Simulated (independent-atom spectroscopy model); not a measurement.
X-ray reflectivity of PbS / GaAs

Calculated: specular X-ray reflectivity by Parratt recursion with Névot-Croce roughness and Henke factors; no beam divergence or background; θ is the grazing angle of incidence, not 2θ. Photon energy 6930.3 eV; layers from the top.

```csv
layer,density (g/cm³),thickness (nm),roughness of its top (nm)
PbS,7.12,21.5,0.38
GaAs,5.32,substrate,0.16
```

```tsv
θ (°)	log₁₀ R
0.1	-0.03
0.15	-0.04
0.2	-0.06
0.25	-0.09
0.3	-0.12
0.35	-0.19
0.4	-0.40
0.45	-0.91
0.5	-1.24
0.55	-1.36
0.6	-1.74
0.65	-1.99
0.7	-1.96
0.75	-2.09
0.8	-2.41
0.85	-2.59
0.9	-2.50
0.95	-2.56
1	-2.82
1.05	-3.08
1.1	-2.99
1.15	-2.94
1.2	-3.11
1.25	-3.42
1.3	-3.47
1.35	-3.32
1.4	-3.36
1.45	-3.62
1.5	-3.88
1.55	-3.75
1.6	-3.64
1.65	-3.77
1.7	-4.09
1.75	-4.20
1.8	-4.00
1.85	-3.96
1.9	-4.17
1.95	-4.52
2	-4.44
2.05	-4.24
2.1	-4.28
2.15	-4.58
2.2	-4.88
2.25	-4.64
2.3	-4.49
2.35	-4.62
2.4	-5.00
2.45	-5.15
2.5	-4.84
2.55	-4.76
```

The reflectivity stays below one half from 0.4° on. Away from its ends the grid shows 9 minima deeper than 0.02 in log₁₀ R, and log₁₀ R is -4.8 at 2.55°.
